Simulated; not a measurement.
A run. Input:

Input:
```yaml
crystal:
  lattice:
    - [7.7224987764, -2.8793322039, 0.0]
    - [7.7224987764, 2.8793322039, 0.0]
    - [0.0, 0.0, 5.4975638548]
  atoms:
    - { symbol: Li, position: [0.7491674861, 0.2508325139, 0.0172548444] }
    - { symbol: Li, position: [0.2508325139, 0.7491674861, 0.9827451556] }
    - { symbol: Li, position: [0.7508325139, 0.2491674861, 0.5172548444] }
    - { symbol: Li, position: [0.2491674861, 0.7508325139, 0.4827451556] }
    - { symbol: Li, position: [0.0699616469, 0.2515050595, 0.250740933] }
    - { symbol: Li, position: [0.9300383531, 0.7484949405, 0.749259067] }
    - { symbol: Li, position: [0.4300383531, 0.2484949405, 0.750740933] }
    - { symbol: Li, position: [0.5699616469, 0.7515050595, 0.249259067] }
    - { symbol: Li, position: [0.2515050595, 0.0699616469, 0.749259067] }
    - { symbol: Li, position: [0.7484949405, 0.9300383531, 0.250740933] }
    - { symbol: Li, position: [0.2484949405, 0.4300383531, 0.249259067] }
    - { symbol: Li, position: [0.7515050595, 0.5699616469, 0.750740933] }
kpoints:
  mp_grid: { grid: [8, 8, 8] }
basis: { xc_grid: 2 }
hamiltonian:
  xc: pbesol
  pseudopotentials: { paw: { folder: ./paw }, kind: paw }
scf:
  occupations: { method: gaussian, width: 0.1 }
relax:
  f_tol: 0.002
  max_steps: 60
  cell: { stress_tol: 0.008 }
output: { eigenvalues: true }
```

Output (shortened):

```
Pseudopotential: Li, paw, valence charge 3
Functional definition: PBEsol
Crystal: 12 atoms, lattice volume = 244.484 Å³
Basis set: ecut = 420 eV, 4795 PW (Γ), exchange–correlation on 120×120×80 points (8 copies of the dense FFT grid, shifted against one another)
Bands: 30, of which v1, the nominal top of the filled ones, is band 18 counted from 1 (17 counted from 0)
Symmetry: 8 space group operations
Space group: Cmce (ITA 64), of the structure as read, at distance tolerance 6.3e-5 Å
k-points: 105 of 512
SCF 1 converged in 7 iterations: F = -2435.488860 eV  dr2 = 1.33e-9
relax step   1: F+E_penalty+E_count = -2435.48886044 eV  Δ(F+E_penalty+E_count) = +0.000e0 eV  max|allowed force component| = 3.771e-3 eV/Å  Δτ_max = 0.0000 Å  P = -0.022 GPa  Ω = 244.484 Å³  (7 SCF iters, dr2 threshold 1.00e-7 eV, accepted)
Crystal: 12 atoms, lattice volume = 244.181 Å³
Basis set: ecut = 420 eV, 4783 PW (Γ), exchange–correlation on 120×120×80 points (8 copies of the dense FFT grid, shifted against one another)
SCF 2 converged in 4 iterations: F = -2435.489405 eV  dr2 = 2.88e-9
relax step   2: F+E_penalty+E_count = -2435.48940501 eV  Δ(F+E_penalty+E_count) = -5.446e-4 eV  max|allowed force component| = 3.800e-3 eV/Å  Δτ_max = 0.0075 Å  P = -0.006 GPa  Ω = 244.181 Å³  energy of the carried Pulay correction = +2.725e-6 eV  (4 SCF …
Crystal: 12 atoms, lattice volume = 243.904 Å³
Basis set: ecut = 420 eV, 4767 PW (Γ), exchange–correlation on 120×120×80 points (8 copies of the dense FFT grid, shifted against one another)
SCF 3 converged in 5 iterations: F = -2435.489801 eV  dr2 = 1.05e-9
relax step   3: F+E_penalty+E_count = -2435.48980075 eV  Δ(F+E_penalty+E_count) = -3.957e-4 eV  max|allowed force component| = 4.528e-3 eV/Å  Δτ_max = 0.0239 Å  P = +0.012 GPa  Ω = 243.904 Å³  energy of the carried Pulay correction = +5.222e-6 eV  (5 SCF …
Crystal: 12 atoms, lattice volume = 243.940 Å³
SCF 4 converged in 5 iterations: F = -2435.489477 eV  dr2 = 8.79e-10
relax step   4: F+E_penalty+E_count = -2435.48947663 eV  Δ(F+E_penalty+E_count) = +3.241e-4 eV  max|allowed force component| = 2.493e-2 eV/Å  Δτ_max = 0.0483 Å  P = +0.007 GPa  Ω = 243.940 Å³  energy of the carried Pulay correction = +4.900e-6 eV  (5 SCF …
Crystal: 12 atoms, lattice volume = 244.004 Å³
SCF 5 converged in 7 iterations: F = -2435.490041 eV  dr2 = 1.24e-12
relax step   5: F+E_penalty+E_count = -2435.49004077 eV  Δ(F+E_penalty+E_count) = -2.400e-4 eV  max|allowed force component| = 1.903e-3 eV/Å  Δτ_max = 0.0238 Å  P = +0.005 GPa  Ω = 244.004 Å³  energy of the carried Pulay correction = +4.317e-6 eV  (7 SCF iters, accepted)
Crystal: 12 atoms, lattice volume = 244.130 Å³
Basis set: ecut = 420 eV, 4775 PW (Γ), exchange–correlation on 120×120×80 points (8 copies of the dense FFT grid, shifted against one another)
SCF 6 converged in 5 iterations: F = -2435.490178 eV  dr2 = 2.52e-10
relax step   6: F+E_penalty+E_count = -2435.49017831 eV  Δ(F+E_penalty+E_count) = -1.375e-4 eV  max|allowed force component| = 2.952e-3 eV/Å  Δτ_max = 0.0348 Å  P = +0.001 GPa  Ω = 244.130 Å³  energy of the carried Pulay correction = +3.184e-6 eV  (5 SCF …
Crystal: 12 atoms, lattice volume = 244.162 Å³
SCF 7 converged in 5 iterations: F = -2435.490008 eV  dr2 = 7.17e-10
relax step   7: F+E_penalty+E_count = -2435.49000799 eV  Δ(F+E_penalty+E_count) = +1.703e-4 eV  max|allowed force component| = 8.057e-3 eV/Å  Δτ_max = 0.0188 Å  P = -0.008 GPa  Ω = 244.162 Å³  energy of the carried Pulay correction = +2.899e-6 eV  (5 SCF …
Crystal: 12 atoms, lattice volume = 244.150 Å³
SCF 8 converged in 7 iterations: F = -2435.490221 eV  dr2 = 7.06e-13
relax step   8: F+E_penalty+E_count = -2435.49022091 eV  Δ(F+E_penalty+E_count) = -4.260e-5 eV  max|allowed force component| = 4.249e-4 eV/Å  Δτ_max = 0.0048 Å  P = -0.002 GPa  Ω = 244.150 Å³  energy of the carried Pulay correction = +3.008e-6 eV  (7 SCF iters, accepted)
Crystal: 12 atoms, lattice volume = 244.150 Å³
SCF 9 converged in 4 iterations: F = -2435.490217 eV  dr2 = 2.44e-12
relax step   9: F+E_penalty+E_count = -2435.49021684 eV  Δ(F+E_penalty+E_count) = +4.064e-6 eV  max|allowed force component| = 4.249e-4 eV/Å  Δτ_max = 0.0000 Å  P = -0.002 GPa  Ω = 244.150 Å³  stress off target by 4.52e-3 GPa  SCF on the basis re-selected at …
SCF converged after 4 iterations
Stability not checked: this state was not tested for a lower state beside it, because too few of the mixer's solves of this state at the end of the SCF gave a …
Free energy (F): -2435.490217 eV
Harris-Foulkes:  -2435.490217 eV  (|F-HF|=1.82e-12)
Internal energy: -2435.460532 eV  (E = F + TS)
E sigma→0 (E₀):  -2435.475374 eV
Entropy (-TS):   -0.029685 eV (-2.474 meV/atom)
Fermi energy:    0.961915 eV
--- Per-component energies (eV) ---
  E_band       = -1085.245227
  E_kinetic    = 187.421399
  E_local      = -1690.927857  (includes V_loc(G=0)·N_el)
  E_nonlocal   = -236.432922
  E_hartree    = 488.022820
  E_xc         = -97.349284
  E_vxc        = -126.210819  (∫ρ·V_xc dr)
  E_paw        = -270.583431  (= ΣΔE_a)
  E_vpaw       = -195.143782  (= ΣTr[D̂ρ^β])
  E_aug_tail   = 0.003096  (compensation charges beyond the density's cutoff)
  E_ewald      = -815.614352
  E_smearing   = -0.029685  (= −TS)
  E_closure    =  0.000000  (closes the sum)
  Σ components = -2435.490217   (vs F -2435.490217, Δ=0.00e0)
--- Forces (eV/Å), atoms counted from 1 ---
  atom   1  Li     0.00000000    -0.00042495    -0.00001100
  atom   2  Li     0.00000000     0.00042495     0.00001100
  atom   3  Li     0.00000000     0.00042495    -0.00001100
  atom   4  Li     0.00000000    -0.00042495     0.00001100
  atom   5  Li    -0.00032780     0.00009406     0.00009140
  atom   6  Li     0.00032780    -0.00009406    -0.00009140
  atom   7  Li     0.00032780    -0.00009406     0.00009140
  atom   8  Li    -0.00032780     0.00009406    -0.00009140
  atom   9  Li    -0.00032780    -0.00009406    -0.00009140
  atom  10  Li     0.00032780     0.00009406     0.00009140
  atom  11  Li     0.00032780     0.00009406    -0.00009140
  atom  12  Li    -0.00032780    -0.00009406     0.00009140
  max |Σ_I F_I| component: 8.67e-19 eV/Å
--- Stress (GPa, compression-positive) ---
        0.000498       0.000000       0.000000
        0.000000      -0.003144       0.000000
        0.000000       0.000000      -0.004517
  P = ⅓ Tr σ = -0.0024 GPa (-0.024 kbar)
--- Band table (eV; the first three rows and the last of 105) ---
  k-point 0: bands = ["-45.0749", "-45.0641", "-45.0622", "-45.0596", "-45.0524", "-45.0523", "-45.0499", "-45.0431", "-44.9634", "-44.9511", "-44.9442", "-44.9325", "-2.5589", "-0.7147", "-0.6867", "0.7171", "0.7345", "0.8694", "1.0154", "1.7947", "1.8373", …
  k-point 1: bands = ["-45.0744", "-45.0637", "-45.0627", "-45.0594", "-45.0528", "-45.0526", "-45.0497", "-45.0434", "-44.9627", "-44.9504", "-44.9449", "-44.9332", "-2.5017", "-0.6537", "-0.6240", "0.1544", "0.7852", "0.9150", "1.3638", "1.8301", "1.8349", …
  k-point 2: bands = ["-45.0730", "-45.0640", "-45.0624", "-45.0586", "-45.0541", "-45.0534", "-45.0489", "-45.0441", "-44.9606", "-44.9484", "-44.9470", "-44.9352", "-2.3302", "-0.5308", "-0.4713", "-0.4376", "0.9878", "1.0469", "1.2328", "1.3353", "1.7902", …
  k-point 104: bands = ["-45.0683", "-45.0683", "-45.0585", "-45.0585", "-45.0561", "-45.0561", "-45.0464", "-45.0464", "-44.9538", "-44.9538", "-44.9418", "-44.9418", "-1.2253", "-1.2253", "-1.1040", "-1.1040", "1.1192", "1.1192", "1.9680", "1.9680", …
--- Relaxed structure (8 steps of the walk, 6 accepted, 1 SCFs on fresh bases) ---
  F+E_penalty+E_count = -2435.49021684 eV   max|allowed force component| = 4.249e-4 eV/Å   (the final SCF, on the basis selected at the relaxed cell)
  cell:  # Å, volume = 244.1497 Å³
    - [7.68398675446326, -2.880351079670645, -5.814772984078616e-19]
    - [7.68398675446326, 2.880351079670645, 5.814772984078788e-19]
    - [0.0, 1.1102256883675946e-18, 5.5156185438578245]
  atoms:
    - { symbol: Li, position: [0.7499640976588131, 0.2500359023411869, 0.00010759512371437467] }
    - { symbol: Li, position: [0.2500359023411869, 0.7499640976588131, 0.9998924048762855] }
    - { symbol: Li, position: [0.7500359023411869, 0.24996409765881306, 0.5001075951237144] }
    - { symbol: Li, position: [0.24996409765881306, 0.7500359023411869, 0.49989240487628556] }
    - { symbol: Li, position: [0.07148723626826074, 0.24964129871580804, 0.2499922092379753] }
    - { symbol: Li, position: [0.9285127637317393, 0.750358701284192, 0.750007790762025] }
    - { symbol: Li, position: [0.4285127637317392, 0.2503587012841919, 0.7499922092379752] }
    - { symbol: Li, position: [0.5714872362682608, 0.7496412987158081, 0.25000779076202473] }
    - { symbol: Li, position: [0.24964129871580804, 0.07148723626826074, 0.750007790762025] }
    - { symbol: Li, position: [0.750358701284192, 0.9285127637317393, 0.2499922092379753] }
    - { symbol: Li, position: [0.2503587012841919, 0.4285127637317392, 0.25000779076202473] }
    - { symbol: Li, position: [0.7496412987158081, 0.5714872362682608, 0.7499922092379752] }
```

Cost: about 6 core-minutes (a rough figure) on shared cores.

The starting structure has space group Cmce; the relaxed one is Pmma within a small tolerance, with a smaller primitive cell than the one run. The workflow started from a Materials Project entry (that database holds measured and hypothetical structures alike); the Crystallography Open Database copy checked does not list it. It is not the phase usual at ambient conditions (space group No. 229). The cell was relaxed with PBEsol under the symmetry of its start; its stability against distortions is not shown here. Point labels and valley counts follow the cell and symmetry of the run, lower than the named group.

Potentials: the earlier of the program's two PAW sets. The files were generated under PBE; for other functionals the program regenerates the frozen cores, and for LDA and PBEsol the local potential too.

The program is a plane-wave DFT code.
